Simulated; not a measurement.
Ti2N (anti-rutile, space group No. 136), DFT-PBE with PAW potentials, all energies at zero smearing, with the estimated change up to a 700 eV cutoff added, with one set of potentials and settings (totals compare only within such a set). Cell of 6 atoms (4 Ti, 2 N): -10774.632 eV.

| element | reference phase | E (eV/atom) |
|---|---|---|
| Ti | P6/mmm, 3 atoms in the cell | -2499.6763 |
| N | Pa-3, 8 atoms in the cell | -384.0342 |

Formation energy per atom, worked out: (-10774.632 − 4×(-2499.6763) − 2×(-384.0342))/6 = -1.310 eV/atom (-126 kJ per mol of atoms), at 0 K, without zero-point energy or fitted corrections.

Space group P4_2/mnm (anti-rutile). The first step of the workflow began from a Materials Project structure, measured or hypothetical; the Crystallography Open Database files this formula in space group No. 136, but the cells were not matched. Its standing as an ambient phase is unchecked. The PBE relaxation kept the symmetry of its start; whether a distortion lowers the energy is not shown. The run is not spin-polarised. The references are the lowest solids computed at this level, not always the standard phases (solids in place of the gases).

Potentials: the earlier of the program's two PAW sets.
